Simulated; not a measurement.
Data:

BaGaSiH:
```xyz
4
Lattice="4.2987 0.0000 0.0000 -2.1493 3.7227 0.0000 0.0000 0.0000 5.2380" Properties=species:S:1:pos:R:3 pbc="T T T"
Ba     0.0000     0.0000     0.0006
Ga     2.1493     1.2409     2.8369
Si     0.0000     2.4818     2.3822
H      2.1493     1.2409     4.5947
```

This is the PBE-relaxed structure.

Question: All from plane-wave PAW PBE, unless another level is named. Give the conduction-band minimum.

Answer: at M (3 equivalent valleys).

Question: What about the valence-band maximum?

Answer: on the H–A line, 96 % of the way from H.

Question: Give the weight of the conduction-edge state by species (Voronoi cells).

Answer: Ga 34 %, Si 32 %, Ba 23 %, H 11 %.

Question: Next, the weight of the valence-edge state by species (Voronoi cells)?

Answer: Si 53 %, H 24 %, Ba 13 %, Ga 10 %.

Space group P3m1. The workflow started from a Materials Project entry (that database holds measured and hypothetical structures alike); the Crystallography Open Database files this formula in space group No. 156, but the cells were not matched. Whether it is the stable phase at ambient conditions was not checked. The PBE relaxation kept the symmetry of its start; its stability against distortions is not shown here. Scalar-relativistic: spin–orbit coupling is off unless named, which matters more the heavier the elements.

Potentials: the later of the program's two PAW sets.
